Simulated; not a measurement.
Input:

Input:
```yaml
crystal:
  lattice:
    - [-5.0545311076, 5.0545311076, 2.578188708]
    - [5.0545311076, -5.0545311076, 2.578188708]
    - [5.0545311076, 5.0545311076, -2.578188708]
  atoms:
    - { symbol: Ta, position: [0.574720611, 0.7231035905, 0.2978242014] }
    - { symbol: Ta, position: [0.425279389, 0.2768964095, 0.7021757986] }
    - { symbol: Ta, position: [0.7231035905, 0.425279389, 0.1483829795] }
    - { symbol: Ta, position: [0.2768964095, 0.574720611, 0.8516170205] }
    - { symbol: Ta, position: [0.925279389, 0.2231035905, 0.1483829795] }
    - { symbol: Ta, position: [0.074720611, 0.7768964095, 0.8516170205] }
    - { symbol: Ta, position: [0.7768964095, 0.925279389, 0.7021757986] }
    - { symbol: Ta, position: [0.2231035905, 0.074720611, 0.2978242014] }
    - { symbol: Ta, position: [0.25, 0.75, 0.5] }
    - { symbol: Ta, position: [0.75, 0.25, 0.5] }
    - { symbol: Ge, position: [0.6665975892, 0.1665975892, 0.8331951783] }
    - { symbol: Ge, position: [0.3334024108, 0.8334024108, 0.1668048217] }
    - { symbol: Ge, position: [0.1665975892, 0.3334024108, 0.5] }
    - { symbol: Ge, position: [0.8334024108, 0.6665975892, 0.5] }
    - { symbol: Ge, position: [0.75, 0.75, 0.0] }
    - { symbol: Ge, position: [0.25, 0.25, 0.0] }
kpoints:
  mp_grid: { grid: [9, 9, 9] }
hamiltonian:
  xc: r2scan
  pseudopotentials: { kind: paw }
scf:
  occupations: { method: gaussian, width: 0.05 }
relax:
  f_tol: 0.01
  max_steps: 60
  cell: { stress_tol: 0.015 }
output: { eigenvalues: true }
```

Output (shortened):

```
Pseudopotential: Ta, paw, valence charge 13
Pseudopotential: Ge, paw, valence charge 14
Functional definition: r2SCAN
Crystal: 16 atoms, lattice volume = 263.473 Å³
Basis set: ecut = 500 eV, 6713 PW (Γ), exchange–correlation on 240×240×240 points (64 copies of the dense FFT grid, shifted against one another)
Bands: 129, of which v1, the nominal top of the filled ones, is band 107 counted from 1 (106 counted from 0)
Symmetry: 16 space group operations
Space group: I4/mcm (ITA 140), of the structure as read, at distance tolerance 6.4e-5 Å
k-points: 75 of 729
SCF 1 converged in 9 iterations: F = -125266.987351 eV  dr2 = 2.86e-9
relax step   1: F+E_penalty+E_count = -125266.98735076 eV  Δ(F+E_penalty+E_count) = +0.000e0 eV  max|allowed force component| = 9.489e-3 eV/Å  Δτ_max = 0.0000 Å  P = -0.006 GPa  Ω = 263.473 Å³  (9 SCF iters, dr2 threshold 1.00e-7 eV, accepted)
Crystal: 16 atoms, lattice volume = 263.463 Å³
Basis set: ecut = 500 eV, 6689 PW (Γ), exchange–correlation on 240×240×240 points (64 copies of the dense FFT grid, shifted against one another)
SCF 2 converged in 6 iterations: F = -125266.987290 eV  dr2 = 3.14e-8
relax step   2: F+E_penalty+E_count = -125266.98729022 eV  Δ(F+E_penalty+E_count) = +6.053e-5 eV  max|allowed force component| = 1.731e-2 eV/Å  Δτ_max = 0.0025 Å  P = +0.051 GPa  Ω = 263.463 Å³  energy of the carried Pulay correction = +2.263e-6 eV  (6 SCF …
Crystal: 16 atoms, lattice volume = 263.506 Å³
SCF 3 converged in 10 iterations: F = -125266.987472 eV  dr2 = 2.01e-12
relax step   3: F+E_penalty+E_count = -125266.98747225 eV  Δ(F+E_penalty+E_count) = -1.215e-4 eV  max|allowed force component| = 2.859e-3 eV/Å  Δτ_max = 0.0006 Å  P = -0.014 GPa  Ω = 263.506 Å³  energy of the carried Pulay correction = -1.461e-5 eV  (10 SCF iters, accepted)
Crystal: 16 atoms, lattice volume = 263.482 Å³
Basis set: ecut = 500 eV, 6681 PW (Γ), exchange–correlation on 240×240×240 points (64 copies of the dense FFT grid, shifted against one another)
SCF 4 converged in 6 iterations: F = -125266.987488 eV  dr2 = 8.70e-10
relax step   4: F+E_penalty+E_count = -125266.98748841 eV  Δ(F+E_penalty+E_count) = -1.616e-5 eV  max|allowed force component| = 7.829e-4 eV/Å  Δτ_max = 0.0003 Å  P = +0.010 GPa  Ω = 263.482 Å³  energy of the carried Pulay correction = -4.696e-6 eV  (6 SCF …
Crystal: 16 atoms, lattice volume = 263.482 Å³
SCF 5 converged in 4 iterations: F = -125266.987492 eV  dr2 = 9.51e-12
relax step   5: F+E_penalty+E_count = -125266.98749249 eV  Δ(F+E_penalty+E_count) = -4.086e-6 eV  max|allowed force component| = 7.859e-4 eV/Å  Δτ_max = 0.0000 Å  P = +0.010 GPa  Ω = 263.482 Å³  stress off target by 1.29e-2 GPa  SCF on the basis re-selected …
SCF converged after 4 iterations
Stability not checked: this state was not tested for a lower state beside it, because too few of the mixer's solves of this state at the end of the SCF gave a …
Free energy (F): -125266.987492 eV
Harris-Foulkes:  -125266.987492 eV  (|F-HF|=2.91e-11)
Internal energy: -125266.980023 eV  (E = F + TS)
E sigma→0 (E₀):  -125266.983758 eV
Entropy (-TS):   -0.007469 eV (-0.467 meV/atom)
Fermi energy:    18.138515 eV
--- Per-component energies (eV) ---
  E_band       = -1462.373289
  E_kinetic    = 4358.774558
  E_local      = -17393.834851  (includes V_loc(G=0)·N_el)
  E_nonlocal   = 2675.543743
  E_hartree    = 7292.160940
  E_xc         = -2471.980174
  E_vxc        = -2646.545985  (∫ρ·V_xc dr)
  E_paw        = -96444.173740  (= ΣΔE_a)
  E_vpaw       = -3175.850124  (= ΣTr[D̂ρ^β])
  E_aug_tail   = 0.000872  (compensation charges beyond the density's cutoff)
  E_vtau       = 135.216671  (kinetic-family band-sum trace: ∫τ·v_τ [+ j·A + Jᵃ·Aᵃ] dr)
  E_ewald      = -23269.393973
  E_core_change = -14.077397  (= ΣΔE_core)
  E_smearing   = -0.007469  (= −TS)
  E_closure    =  0.000000  (closes the sum)
  Σ components = -125266.987492   (vs F -125266.987492, Δ=0.00e0)
--- Forces (eV/Å), atoms counted from 1 ---
  atom   1  Ta    -0.00072589     0.00078588     0.00000000
  atom   2  Ta     0.00072589    -0.00078588     0.00000000
  atom   3  Ta    -0.00078588    -0.00072589     0.00000000
  atom   4  Ta     0.00078588     0.00072589     0.00000000
  atom   5  Ta    -0.00072589    -0.00078588     0.00000000
  atom   6  Ta     0.00072589     0.00078588     0.00000000
  atom   7  Ta    -0.00078588     0.00072589     0.00000000
  atom   8  Ta     0.00078588    -0.00072589     0.00000000
  atom   9  Ta     0.00000000     0.00000000     0.00000000
  atom  10  Ta     0.00000000     0.00000000     0.00000000
  atom  11  Ge    -0.00000020    -0.00000020     0.00000000
  atom  12  Ge     0.00000020     0.00000020     0.00000000
  atom  13  Ge     0.00000020    -0.00000020     0.00000000
  atom  14  Ge    -0.00000020     0.00000020     0.00000000
  atom  15  Ge     0.00000000     0.00000000     0.00000000
  atom  16  Ge     0.00000000     0.00000000     0.00000000
  max |Σ_I F_I| component: 4.99e-18 eV/Å
--- Stress (GPa, compression-positive) ---
        0.009038       0.000000       0.000000
        0.000000       0.009038       0.000000
        0.000000       0.000000       0.012859
  P = ⅓ Tr σ = 0.0103 GPa (0.103 kbar)
--- Band table (eV; the first three rows and the last of 75) ---
  k-point 0: bands = ["-51.6145", "-51.5967", "-51.5967", "-51.5756", "-51.5747", "-51.5602", "-51.5602", "-51.5500", "-51.2377", "-51.0521", "-18.0953", "-17.7524", "-17.7034", "-17.6938", "-17.6938", "-17.6860", "-17.6860", "-17.6381", "-17.6165", …
  k-point 1: bands = ["-51.6140", "-51.5974", "-51.5963", "-51.5764", "-51.5746", "-51.5601", "-51.5598", "-51.5500", "-51.2377", "-51.0522", "-18.0952", "-17.7524", "-17.7120", "-17.6915", "-17.6905", "-17.6863", "-17.6767", "-17.6430", "-17.6158", …
  k-point 2: bands = ["-51.6127", "-51.5992", "-51.5953", "-51.5785", "-51.5744", "-51.5598", "-51.5589", "-51.5500", "-51.2377", "-51.0522", "-18.0950", "-17.7502", "-17.7236", "-17.6887", "-17.6869", "-17.6817", "-17.6630", "-17.6501", "-17.6242", …
  k-point 74: bands = ["-51.6028", "-51.6010", "-51.5990", "-51.5891", "-51.5742", "-51.5562", "-51.5561", "-51.5503", "-51.2377", "-51.0521", "-18.0946", "-17.7475", "-17.7029", "-17.6948", "-17.6864", "-17.6722", "-17.6711", "-17.6520", "-17.6459", …
--- Relaxed structure (4 steps of the walk, 3 accepted, 1 SCFs on fresh bases) ---
  F+E_penalty+E_count = -125266.98749249 eV   max|allowed force component| = 7.859e-4 eV/Å   (the final SCF, on the basis selected at the relaxed cell)
  cell:  # Å, volume = 263.4817 Å³
    - [-5.053076035019425, 5.053076035019425, 2.5797566820158138]
    - [5.053076035019425, -5.053076035019425, 2.5797566820158138]
    - [5.053076035019425, 5.053076035019425, -2.5797566820158138]
  atoms:
    - { symbol: Ta, position: [0.5746328264684741, 0.7231432865140437, 0.2977761129825179] }
    - { symbol: Ta, position: [0.42536717353152576, 0.27685671348595614, 0.702223887017482] }
    - { symbol: Ta, position: [0.7231432865140437, 0.42536717353152576, 0.14851046004556956] }
    - { symbol: Ta, position: [0.2768567134859562, 0.5746328264684741, 0.8514895399544303] }
    - { symbol: Ta, position: [0.9253671735315258, 0.2231432865140437, 0.14851046004556956] }
    - { symbol: Ta, position: [0.07463282646847416, 0.7768567134859562, 0.8514895399544303] }
    - { symbol: Ta, position: [0.776856713485956, 0.9253671735315256, 0.702223887017482] }
    - { symbol: Ta, position: [0.22314328651404375, 0.0746328264684742, 0.2977761129825179] }
    - { symbol: Ta, position: [0.24999999999999992, 0.7500000000000001, 0.5000000000000001] }
    - { symbol: Ta, position: [0.7500000000000001, 0.24999999999999992, 0.5000000000000001] }
    - { symbol: Ge, position: [0.6666382385298851, 0.16663823852988519, 0.8332764770597703] }
    - { symbol: Ge, position: [0.33336176147011487, 0.8333617614701148, 0.16672352294022974] }
    - { symbol: Ge, position: [0.16663823852988513, 0.33336176147011487, 0.5] }
    - { symbol: Ge, position: [0.8333617614701148, 0.6666382385298852, 0.5] }
    - { symbol: Ge, position: [0.7499999999999999, 0.7499999999999999, 0.0] }
    - { symbol: Ge, position: [0.24999999999999997, 0.24999999999999997, 0.0] }
```

Cost: roughly 15 core-minutes on shared cores.

The first step of the workflow began from a Materials Project structure, measured or hypothetical; the Crystallography Open Database copy checked does not list it. Whether it is the stable phase at ambient conditions was not checked. The r²SCAN relaxation kept the symmetry of its start; whether a distortion lowers the energy is not shown. The run is not spin-polarised. Spin–orbit coupling is left out wherever it is not named.

Potentials: the later of the program's two PAW sets.

The program is a plane-wave DFT code.
